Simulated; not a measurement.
Input:

Input:
```yaml
crystal:
  lattice:
    - [3.6399997966, 0.0, 0.0]
    - [-1.8199998983, 3.1523322936, 0.0]
    - [0.0, 0.0, 5.78032]
  atoms:
    - { symbol: Gd, position: [0.3333333333, 0.6666666667, 0.75], spin: 7.0 }
    - { symbol: Gd, position: [0.6666666667, 0.3333333333, 0.25], spin: 7.0 }
kpoints:
  mp_grid: { grid: [10, 10, 6] }
hamiltonian:
  xc: r2scan
  dispersion: d4
  pseudopotentials: { kind: paw }
magnetization: { spin_polarized: true }
scf:
  occupations: { method: gaussian, width: 0.1 }
relax:
  f_tol: 0.02
  max_steps: 150
  cell: {}
output: { eigenvalues: true, populations: true }
```

Output (shortened):

```
Gd: projections on atomic orbitals take those of the free atom [Kr 4d10] 4f7 5s2 5p6 5d1 6s2, of charge +0.00 (hamiltonian.pseudopotentials.projection_atoms) …
Pseudopotential: Gd, paw, valence charge 18
Functional definition: r2SCAN
Crystal: 2 atoms, lattice volume = 66.326 Å³
Basis set: ecut = 500 eV, 1713 PW (Γ), exchange–correlation on 108×108×180 points (64 copies of the dense FFT grid, shifted against one another)
Bands: 30, of which v1, the nominal top of the filled ones, is band 18 counted from 1 (17 counted from 0)
Symmetry: 24 space group operations
Space group: P63/mmc (ITA 194), of the structure as read, at distance tolerance 4.0e-5 Å
k-points: 56 of 600
Starting moments: Σ|m| = 14 μB on 2 of 2 sites
Mixer restart at iter 1: flushing history
spin=Collinear: Kerker preconditioning applied to the charge; magnetization (m = ρ↑ − ρ↓) channel mixes plain (no charge-response kernel on spin).
SCF 1 converged in 19 iterations: F = -18692.648062 eV  dr2 = 2.41e-9
relax step   1: F+E_penalty+E_count = -18692.64806174 eV  Δ(F+E_penalty+E_count) = +0.000e0 eV  max|allowed force component| = 1.110e-16 eV/Å  Δτ_max = 0.0000 Å  P = +0.443 GPa  Ω = 66.326 Å³  (19 SCF iters, dr2 threshold 1.00e-7 eV, accepted)
Crystal: 2 atoms, lattice volume = 67.076 Å³
Basis set: ecut = 500 eV, 1737 PW (Γ), exchange–correlation on 108×108×180 points (64 copies of the dense FFT grid, shifted against one another)
Starting moments: Σ|m| = 14 μB on 2 of 2 sites; this step starts from the density that it was given
spin=Collinear: Kerker preconditioning applied to the charge; magnetization (m = ρ↑ − ρ↓) channel mixes plain (no charge-response kernel on spin).
the search or the solves at the SCF's close seem to have found levels that the self-consistency loop had missed (the run counts 1) …
SCF 2 converged in 8 iterations: F = -18692.653707 eV  dr2 = 1.37e-7
relax step   2: F+E_penalty+E_count = -18692.65370744 eV  Δ(F+E_penalty+E_count) = -5.646e-3 eV  max|allowed force component| = 1.180e-16 eV/Å  Δτ_max = 0.0000 Å  P = +0.019 GPa  Ω = 67.076 Å³  energy of the carried Pulay correction = -2.230e-4 eV  (8 SCF …
Crystal: 2 atoms, lattice volume = 67.101 Å³
spin=Collinear: Kerker preconditioning applied to the charge; magnetization (m = ρ↑ − ρ↓) channel mixes plain (no charge-response kernel on spin).
SCF 3 converged in 6 iterations: F = -18692.653810 eV  dr2 = 3.70e-8
relax step   3: F+E_penalty+E_count = -18692.65380972 eV  Δ(F+E_penalty+E_count) = -1.023e-4 eV  max|allowed force component| = 6.014e-17 eV/Å  Δτ_max = 0.0000 Å  P = +0.007 GPa  Ω = 67.101 Å³  energy of the carried Pulay correction = -2.298e-4 eV  (6 SCF …
Crystal: 2 atoms, lattice volume = 67.101 Å³
spin=Collinear: Kerker preconditioning applied to the charge; magnetization (m = ρ↑ − ρ↓) channel mixes plain (no charge-response kernel on spin).
SCF 4 converged in 10 iterations: F = -18692.654052 eV  dr2 = 1.40e-12
relax step   4: F+E_penalty+E_count = -18692.65405196 eV  Δ(F+E_penalty+E_count) = -2.422e-4 eV  max|allowed force component| = 5.551e-17 eV/Å  Δτ_max = 0.0000 Å  P = +0.008 GPa  Ω = 67.101 Å³  stress off target by 8.77e-3 GPa  SCF on the basis re-selected at …
the relaxation's final electronic state is not compared with the one that a single-point calculation of its input finds at the relaxed geometry …
SCF converged after 10 iterations
Stability not checked (another_mixer)
Magnetization: 15.8813 μB (25.9406 up, 10.0594 down)
Absolute magnetization: 15.9630 μB (∫|ρ↑−ρ↓|, with the PAW one-centre terms)
Spin contamination: 0.0789 ħ² per cell (⟨S²⟩ above its minimum at these occupations)
Per-site moments (μB) at R_I (Å): [(7.59035981087566, 1.490617251729914), (7.590359810875659, 1.490617251729914)]
Free energy (F): -18692.654052 eV
Harris-Foulkes:  -18692.654052 eV  (|F-HF|=1.09e-11)
Internal energy: -18692.648505 eV  (E = F + TS)
E sigma→0 (E₀):  -18692.651279 eV
Entropy (-TS):   -0.005546 eV (-2.773 meV/atom)
Fermi energy:    12.258048 eV
--- Per-component energies (eV) ---
  E_band       = -102.557938
  E_kinetic    = 806.394371
  E_local      = -4253.783950  (includes V_loc(G=0)·N_el)
  E_nonlocal   = 567.588843
  E_hartree    = 1750.725467
  E_xc         = -451.152743
  E_vxc        = -565.925321  (∫ρ·V_xc dr)
  E_paw        = -12935.107191  (= ΣΔE_a)
  E_vpaw       = -188.941071  (= ΣTr[D̂ρ^β])
  E_aug_tail   = 0.000000  (compensation charges beyond the density's cutoff)
  E_vtau       = 30.658317  (kinetic-family band-sum trace: ∫τ·v_τ [+ j·A + Jᵃ·Aᵃ] dr)
  E_ewald      = -4177.815293
  E_disp       = -0.176659  (pairwise vdW)
  E_core_change = 0.678650  (= ΣΔE_core)
  E_smearing   = -0.005546  (= −TS)
  E_closure    = 0.000000  (closes the sum)
  Σ components = -18692.654052   (vs F -18692.654052, Δ=0.00e0)
--- Forces (eV/Å), atoms counted from 1 ---
  atom   1  Gd     0.00000000     0.00000000     0.00000000
  atom   2  Gd     0.00000000     0.00000000     0.00000000
  max |Σ_I F_I| component: 2.78e-17 eV/Å
--- Stress (GPa, compression-positive) ---
        0.008772       0.000000       0.000000
        0.000000       0.008772       0.000000
        0.000000       0.000000       0.007218
  P = ⅓ Tr σ = 0.0083 GPa (0.083 kbar)
--- Band table (eV; the first three rows and the last of 112) ---
  k-point 0 ↑: bands = ["-35.1143", "-35.0501", "-12.2090", "-11.5989", "-11.5989", "-11.5148", "-11.5065", "-11.5065", "6.3213", "6.3810", "6.3942", "6.4585", "6.4585", "6.4620", "6.4620", "6.4733", "6.4783", "6.4783", "6.5155", "6.5155", "6.5390", "6.5431", …
  k-point 1 ↑: bands = ["-35.1101", "-35.0545", "-12.1654", "-11.5927", "-11.5927", "-11.5645", "-11.5127", "-11.5127", "6.3467", "6.3894", "6.3946", "6.4437", "6.4437", "6.4674", "6.4674", "6.4700", "6.4825", "6.4825", "6.5223", "6.5223", "6.5392", "6.5428", …
  k-point 2 ↑: bands = ["-35.0984", "-35.0663", "-12.0442", "-11.6977", "-11.5759", "-11.5759", "-11.5297", "-11.5297", "6.3587", "6.3782", "6.4224", "6.4360", "6.4360", "6.4501", "6.4501", "6.4602", "6.5049", "6.5049", "6.5277", "6.5277", "6.5400", "6.5421", …
  k-point 55 ↓: bands = ["-31.1709", "-31.1709", "-9.2711", "-9.2711", "-9.0897", "-9.0897", "-8.7659", "-8.7659", "11.7457", "11.7457", "12.6255", "12.6255", "13.5237", "13.5237", "13.5382", "13.5382", "13.5963", "13.5963", "13.7022", "13.7022", "13.7900", …
--- Relaxed structure (3 steps of the walk, 3 accepted, 1 SCFs on fresh bases) ---
  F+E_penalty+E_count = -18692.65405196 eV   max|allowed force component| = 5.551e-17 eV/Å   (the final SCF, on the basis selected at the relaxed cell)
  cell:  # Å, volume = 67.1013 Å³
    - [3.626921614038666, 0.0, 0.0]
    - [-1.813460807019333, 3.1410062552923437, 0.0]
    - [0.0, 0.0, 5.890120049486098]
  atoms:
    - { symbol: Gd, position: [0.33333333333333326, 0.6666666666666665, 0.75] }
    - { symbol: Gd, position: [0.6666666666666665, 0.33333333333333326, 0.25] }
--- Löwdin populations: 2 sites ---
  site symbol       q [e]    m [muB]
     0     Gd     17.9277     7.9131
     1     Gd     17.9277     7.9131
  spilling = 0.004019 (of n_electrons = 36.000000)
```

Cost: very roughly 2 core-minutes on shared cores.

Space group P6_3/mmc (hcp (Mg type)). The cell was relaxed with r²SCAN+D4 under the symmetry of its start. The runs shown start from the moments given; the last run of the workflow is ferromagnetic, chosen from 2 collinear starts compared on coarse meshes (ties went to the first, and starts can fall back to one state), not a proven ground state. Textbook magnetic order: ferromagnetic. Caveat: open 4f shells can settle in a state that is not the lowest. No Hubbard U is applied. The pairwise dispersion correction was not fitted to metals. Scalar-relativistic: spin–orbit coupling is off unless named, which matters more the heavier the elements.

Potentials: the later of the program's two PAW sets.

The program is a plane-wave DFT code.
